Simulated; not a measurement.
**Question.** KNbO3 in space group P4mm (No. 99; Nb on 1b, K on 1a, O on 1b, O on 2c) is relaxed with plane-wave PAW LDA. What lattice parameters of the conventional cell result?

**Answer.** a = 3.943 Å, c = 3.993 Å.

**Question.** Give the free coordinates with the occupied sites.

**Answer.** In one choice of origin and axes:

```json
[
 {"atom": "Nb", "site": "1b", "symmetry": "4mm", "x": "0.5000", "y": "0.5000", "z": "0.4421"},
 {"atom": "K", "site": "1a", "symmetry": "4mm", "x": "0.0000", "y": "0.0000", "z": "0.9309"},
 {"atom": "O", "site": "1b", "symmetry": "4mm", "x": "0.5000", "y": "0.5000", "z": "0.9119"},
 {"atom": "O", "site": "2c", "symmetry": "2mm.", "x": "0.0000", "y": "0.5000", "z": "0.4105"}
]
```

**Question.** Is it a metal or does it have a gap at this level?

**Answer.** A gap of 1.58 eV, indirect.

This is a known high-temperature phase of the composition, computed here at zero pressure and temperature. The cell was relaxed with LDA under the symmetry of its start. At this level the phase is dynamically unstable (imaginary phonons). The run is not spin-polarised. Spin–orbit coupling is left out wherever it is not named.

Potentials: the later of the program's two PAW sets.
